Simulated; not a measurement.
LaPd₃ (Cu3Au type, Pm-3m) at seven volumes, plane-wave PAW PBE, scaled uniformly. One row is withheld.

| V (Å³/atom) | P (GPa) |
|---|---|
| 17.225 | 13.01 |
| 17.793 | 7.88 |
| 18.361 | 3.59 |
| 18.929 | 0.00 |
| 19.497 | ? |
| 20.065 | -5.49 |
| 20.632 | -7.58 |

Fit the shown pressures and predict the withheld one.

P = (3/2)B₀(x^(7/2) − x^(5/2))[1 + (3/4)(B′ − 4)(x − 1)] with x = (V₀/V)^(2/3). Least squares on the six rows gives V₀ = 18.930 Å³/atom, B₀ = 109 GPa, B′ = 4.97. At V = 19.497, x = 0.9805 and P = -2.99 GPa. The run itself gave -3.00 GPa.

The first step of the workflow began from a Materials Project structure, measured or hypothetical; the Crystallography Open Database files this formula in space group No. 221, but the cells were not matched. Its standing as an ambient phase is unchecked. Symmetry was held in the PBE relaxation; of distortions, only those at the zone centre were tested. No spin polarisation was allowed. Spin–orbit coupling is left out wherever it is not named.

Potentials: the later of the program's two PAW sets.
